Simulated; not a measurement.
Consider the following.

BaHfO$_{3}$:
```
CELL_PARAMETERS angstrom
      4.17718     0.00000     0.00000
      0.00000     4.17718     0.00000
      0.00000     0.00000     4.17718
ATOMIC_POSITIONS crystal
  Ba 0.00000 0.00000 0.00000
  Hf 0.50000 0.50000 0.50000
  O  0.00000 0.50000 0.50000
  O  0.50000 0.50000 0.00000
  O  0.50000 0.00000 0.50000
```

This is the r²SCAN-relaxed structure.

Question: All from plane-wave PAW r²SCAN, unless another level is named. Predict the electronic dielectric constant ε∞ (DFPT).

Answer: 4.34.

Question: And the Bader charges?

Answer: Ba +1.58, Hf +2.68, O -1.42 e.

Question: Give the static dielectric constant ε0 (ions relaxed, cell fixed).

Answer: 37.9.

Question: Give the Born charges (a third of the trace).

Answer: Ba +2.73, Hf +5.76, O -2.83 e.

Space group Pm-3m (cubic perovskite). Symmetry was held in the r²SCAN relaxation; phonons on a 3×3×3 q-mesh show no instability, though that mesh does not contain the octahedral-tilt points R and M. No spin polarisation was allowed. Scalar-relativistic: spin–orbit coupling is off unless named, which matters more the heavier the elements.

Potentials: the later of the program's two PAW sets.
